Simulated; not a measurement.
**Convergence notes, G0W0 on RbLiBr2 (ordering on rocksalt)**

RbLiBr2 as one 4-atom ordering (R-3m) on the rocksalt lattice, relaxed with r2SCAN; one-shot G0W0 without spin-orbit coupling. Values at 0 K without nuclear motion; spin polarisation is off, and the phase may be a hypothetical one.

```cif
data_structure
_symmetry_space_group_name_H-M 'R-3m:H'
_symmetry_Int_Tables_number 166
_cell_length_a 4.2930
_cell_length_b 4.2930
_cell_length_c 22.4877
_cell_angle_alpha 90.000
_cell_angle_beta 90.000
_cell_angle_gamma 120.000
_cell_volume 358.92
loop_
_atom_site_label
_atom_site_type_symbol
_atom_site_symmetry_multiplicity
_atom_site_Wyckoff_symbol
_atom_site_fract_x
_atom_site_fract_y
_atom_site_fract_z
_atom_site_occupancy
Li1 Li 3 a 0.00000 0.00000 0.00000 1
Rb1 Rb 3 b 0.66667 0.33333 0.83333 1
Br1 Br 6 c 0.33333 0.66667 0.93442 1
```

Gaps are read over the mesh points alone. G0W0 values are finite-basis, finite-mesh values.
```
start  potentials      frequency model   mesh  empty bands  screening cutoff (eV)  Kohn-Sham gap (eV)  G0W0 gap (eV)       rough cost
  PBE         PAW  contour deformation  4×4×4          194                     80                4.17           6.20   4 core-minutes
  PBE         PAW  contour deformation  4×4×4          450                    140                4.17           6.40  19 core-minutes
HSE06         PAW  contour deformation  4×4×4          450                    140                5.32           6.95  50 core-minutes
```

Over the mesh points the PBE gap of 4.17 eV becomes a quasiparticle gap of 6.40 eV (direct at Γ), a change of +2.23 eV. Renormalisation factors Z lie between 0.79 and 0.85.

Raising bands and cutoff together moves the gap by +0.20 eV (80 to 140 eV); the last step is still large, so the basis limit isn't reached. Starting from HSE06 (5.32 eV against PBE's 4.17 eV) gives 6.95 eV, +0.55 eV from G0W0@PBE at the same screening cutoff.

Hardware for the timed runs behind this: 2 threads of Arm Neoverse V1. The hosts were shared, and the program was a development build.
